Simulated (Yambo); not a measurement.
Yambo run on a free-standing WCu2S4 monolayer (symmetry P-42m, slab cell 15.6 Å high). The wavefunctions are norm-conserving PBEsol (Quantum ESPRESSO, 92 Ry, no spin-orbit coupling) ones on a 4×4×1 mesh (38 occupied bands); a = b = 5.362 Å, c = 15.600 Å, α = β = γ = 90.00°.

Yambo input:

```
rim_cut
HF_and_locXC
RandQpts= 1000000
RandGvec= 2 Ry
CUTGeo= "slab z"
EXXRLvcs= 92 Ry
VXCRLvcs= 368 Ry
% QPkrange
 1 | 1 | 38 | 39 |
 3 | 3 | 38 | 39 |
 6 | 6 | 38 | 39 |
%
```

k points by index: 1 = Γ, 3 = X, 6 = M.

Table of the .hf output:

```
#    K-point    Band    Eo [eV]    Ehf [eV]    Vxc [eV]    Vnlxc [eV]
#
    1    38    -0.689679    -6.207743    -23.34198    -28.86004
    1    39    1.606302    5.645813    -17.21488    -13.17537
    3    38    -0.242704    -4.395259    -18.88439    -23.03694
    3    39    1.756152    5.381322    -17.50547    -13.88030
    6    38    0.000000    -4.406874    -21.24902    -25.65589
    6    39    2.004407    6.258598    -15.43702    -11.18283
```
Exchange alone, without screening.

Geometry relaxed with PBEsol.

This is a model layer cut from the bulk structure; whether it is stable on its own was not checked.
